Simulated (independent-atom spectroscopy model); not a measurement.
Calculated thin-foil intensities (RBEB ionisation, xraylib yields and rates) for an ideal detector. Only a fixed set of main lines is modelled (Kα, Kβ; from Sc Lℓ, Lη, Lα, Lβ1-4,6,15, Lγ1-3; from Gd Mα and Mβ, which are rough), and Siegbahn partners within 80 eV are merged at their weighted mean. Lines under 0.5 % are left out. Conditions: 80 keV beam, spectrum up to 20 keV.

Problem. Every element of the compound shows at least one peak. Which elements are present, and in what ratio?

```
energy (keV)  relative intensity
       1.740                40.4
       1.836                 1.1
       2.010                 8.4
       2.016                 3.8
       2.120                 1.1
       2.293               100.0
       2.395                35.9
       2.458                0.65
       2.467                 7.9
       2.518                 3.4
       2.623                 1.2
       2.831                 1.2
      17.374                10.4
      17.479                19.9
      19.601                 5.1
      19.965                0.77
```

In this model the signal per atom, relative to the largest, is 0.809 for the peak at 1.740, 0.836 for the peak at 2.010, 1.00 for the peak at 2.293.

Solution. Si₅Mo₁₀P. Assignments: 1.740 Si Kα1,2, 1.836 Si Kβ1,3, 2.010 P Kα1,2, 2.016 Mo Lℓ, 2.120 Mo Lη, 2.293 Mo Lα1,2, 2.395 Mo Lβ1, 2.458 Mo Lβ6, 2.467 Mo Lβ3,4, 2.518 Mo Lβ2,15, 2.623 Mo Lγ1, 2.831 Mo Lγ2,3, 17.374 Mo Kα2, 17.479 Mo Kα1, 19.601 Mo Kβ1,3, 19.965 Mo Kβ2. Intensity over signal per atom gives Si 40.4/0.809 ≈ 50, P 8.4/0.836 ≈ 10, Mo 100.0/1.00 ≈ 100, in the ratio 5 : 1 : 10.
